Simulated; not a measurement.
SiRu (CsCl type), relaxed with LDA (plane waves, PAW): a = 2.8932 Å, b = 2.8932 Å, c = 2.8932 Å, α = 90.00°, β = 90.00°, γ = 90.00°.

```
Item                  Result
--------------------  ------
ΔH_f (eV/atom)         -0.71
B₀ by P(V) fit (GPa)     288
```

The same phase is relaxed and computed with r²SCAN in the same code. What are the cell and these values now?

a = b = c = 2.914 Å, α = β = γ = 90.00°.

- ΔH_f (eV/atom): -0.65
- B₀ by P(V) fit (GPa): 281

Standing as an ambient phase not checked: SiRu, CsCl type. All cells were relaxed under the symmetry of their starts (and spin orders); stability against distortions was not tested throughout. Named crystals with no word on spin ran without spin polarisation. Spin–orbit coupling is left out wherever it is not named.

Potentials: the earlier of the program's two PAW sets. The files were generated under PBE; for other functionals the program regenerates the frozen cores, and for LDA and PBEsol the local potential too.

The program is a plane-wave DFT code.

Formation energies count from the lowest solids of the elements computed at the same level, not from gases.
